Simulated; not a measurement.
Relaxed SnSe (rock salt):

```
CELL_PARAMETERS angstrom
      4.20738     2.42913     6.86912
      0.00000     2.42913     6.86912
      2.10369    -1.21457     6.86912
ATOMIC_POSITIONS crystal
  Sn 0.75000 0.50000 0.50000
  Sn 0.25000 0.50000 0.50000
  Se 0.00000 0.00000 0.00000
  Se 0.50000 0.00000 0.00000
```

The atoms are displaced by Q × the pattern below (from a DFPT mode at L = (0.5, 0.5, 0.5), largest move 1; Q in Å), at fixed cell. (q is in reciprocal vectors of the primitive cell; the cell shown is doubled to hold the pattern.)

| atom | x | y | z |
|---|---|---|---|
| Sn1 | 0.000 | 0.000 | 1.000 |
| Sn2 | 0.000 | 0.000 | -1.000 |

Atoms not listed stay in place.

Computed with PBEsol (plane waves to 420 eV, PAW, scalar-relativistic). k mesh 10×10×10 (Γ-centred), Fermi-Dirac smearing 0.05 eV. SnSe was relaxed with its symmetry unable to fall. The relaxation of SnSe began in P3_121 and ended in this group. This is one of several known forms of SnSe; the measured ambient cells at hand have space group No. 62.

```tsv
Q (Å)	−dE/dQ from forces (eV/Å)
-0.100	1.559
-0.083	1.302
-0.067	1.043
-0.050	0.784
-0.033	0.523
-0.017	0.262
0.000	0.000
0.017	-0.262
0.033	-0.523
0.050	-0.784
0.067	-1.043
0.083	-1.302
0.100	-1.559
```

Q: What harmonic wavenumber does the curvature at Q = 0 give?

A: 134 cm⁻¹. E″ = 15.70 eV/Å², M = Σ mᵢ|uᵢ|² = 237.4 u, ν̃ = 521.5·√(|E″|/M).

(A displaced cell: forces are minus the slopes of the energy, force constants its curvatures, and phonons follow from these.)
